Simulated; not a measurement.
## Relaxation: CeFe₂S₄

Run with:

```bash
dft run input.yaml --threads 1 --pin off --max-ram 2560MiB --backend cpu --events-out ev --progress --plain --runs-dir out
```

input.yaml:

```yaml
crystal:
  lattice:
    - [4.1552525, 0.0, 0.0]
    - [-2.07762675, 3.59855832, 0.0]
    - [0.0, -2.39903486, 10.17698698]
  atoms:
    - { symbol: Ce, position: [0.0, 0.0, 0.0], spin: 0.3 }
    - { symbol: Fe, position: [0.21518, 0.43036, 0.64554], spin: -3.2 }
    - { symbol: Fe, position: [0.78482, 0.56964, 0.35446], spin: 3.2 }
    - { symbol: S, position: [0.1281, 0.2562, 0.3843] }
    - { symbol: S, position: [0.8719, 0.7438, 0.6157] }
    - { symbol: S, position: [0.2926, 0.5852, 0.8778] }
    - { symbol: S, position: [0.7074, 0.4148, 0.1222] }
kpoints:
  mp_grid: { grid: [5, 5, 5], shift: [0, 0, 0] }
magnetization:
  spin_polarized: true
scf:
  occupations: { method: fermi_dirac }
  max_iter: 60
hamiltonian:
  pseudopotentials: { kind: paw }
  xc: b3-lyp
basis:
  ecutwfc: 420
output:
  forces: true
  stress: true
  eigenvalues: true
relax:
  max_steps: 40
  cell: {}
```

Origin of the cell: a known structure type with other elements, at an estimated volume, so it need not be a known compound.

Output:

```
Error: YAML parse error: error: line 23 column 7: hamiltonian.xc: unknown variant `b3-lyp`, expected one of `lda`, `lda-pw`, `pw92`, `pbe`, `pbesol`, `rpbe`, `revpbe`, `blyp`, `pbe0`, `revpbe0`, `b3lyp`, `b3lyp5`, `hse06`, `wpbeh`, `hiss`, `lc_wpbe`, `cam_b3lyp`, `hf`, `r2scan`, `r2scanh`, `r2scan0`, `r2scan50`
  --> <input>:23:7
   |
21 | hamiltonian:
22 |   pseudopotentials: { kind: paw }
23 |   xc: b3-lyp
   |       ^ hamiltonian.xc: unknown variant `b3-lyp`, expected one of `lda`, `lda-pw`, `pw92`, `pbe`, `pbesol`, `rpbe`, `revpbe`, `blyp`, `pbe0`, `revpbe0`, `b3lyp`, `b3lyp5`, `hse06`, `wpbeh`, `hiss`, `lc_wpbe`, `cam_b3lyp`, `hf`, `r2scan`, `r2scanh`, `r2scan0`, `r2scan50`
24 | basis:
25 |   ecutwfc: 420
   |
```

**Question.** What went wrong?

**Answer.** It holds an unknown functional: `hamiltonian.xc` typed as b3-lyp. The program refused the input.

Cost: the run behind this (7 atoms in its input) lasted 0.01 s of wall time on one thread of Intel Xeon 6975P-C (Granite Rapids). The host was shared, and the program was a development build.
